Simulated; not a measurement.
GeAt2 (space group P-3m1, from a cell of GeI2)

Computed with an electronic-structure code (plane waves, PAW, 600 eV cutoff): LDA, scalar-relativistic, no spin polarisation, 6×6×4 k-mesh, Gaussian smearing of 0.05 eV. The datasets are the program's generated set soft_2.

```
Ge At
1.0
     4.24604    0.00000    0.00000
    -2.12302    3.67718    0.00000
     0.00000    0.00000    6.76956
Ge At
1 2
Cartesian
  0.0000 0.0000 0.0000
  0.0000 2.4515 1.7899
  2.1230 1.2257 4.9797
```

This is a trial structure made by placing the elements on a prototype's sites, so it needn't be the stable form.

The cell above was scaled in volume, and shape and atoms were relaxed at each volume within its symmetry. Energies are counted from the cell above.

```json
{"V (Å³/atom)": "33.82", "ΔE (meV/atom)": "4.2", "P (GPa)": "1.04", "gap on the mesh (eV)": "0.87"}
{"V (Å³/atom)": "34.53", "ΔE (meV/atom)": "?", "P (GPa)": "?", "gap on the mesh (eV)": "?"}
{"V (Å³/atom)": "35.23", "ΔE (meV/atom)": "0.0", "P (GPa)": "-0.02", "gap on the mesh (eV)": "1.00"}
{"V (Å³/atom)": "35.94", "ΔE (meV/atom)": "1.0", "P (GPa)": "-0.43", "gap on the mesh (eV)": "1.06"}
{"V (Å³/atom)": "36.64", "ΔE (meV/atom)": "3.5", "P (GPa)": "-0.74", "gap on the mesh (eV)": "1.09"}
```

(1) Fill in the withheld row.

(2) Can a bulk modulus be trusted from these points?

Answers:

(1) ΔE (meV/atom): 0.9, P (GPa): 0.46, gap on the mesh (eV): 0.94.

(2) No. The energies are smooth (scatter 0.00 meV/atom), but the fit's B0′ of 9.5 is out of the usual range: the curve is too flat or too lopsided over this range, as for soft or weakly bound crystals, and a third-order form can't fix it.

Semilocal functionals underestimate band gaps, commonly by a third or more. These numbers lack spin–orbit coupling. The cutoff lies a little under the one recommended for one of the datasets.

Wall-clock times with 3 atoms in the input, where recorded: LDA fixed-volume relaxation (4 runs), 14 to 21 s each; LDA single point, 22 s. They ran on 4 threads of Arm Neoverse N1. Launch command: `dft run input.yaml --threads 4 --pin off --max-ram 4096MiB --backend cpu --events-out ev --progress --plain --runs-dir out`. This isn't a like-for-like benchmark. The hosts were shared, and the program was a development build.
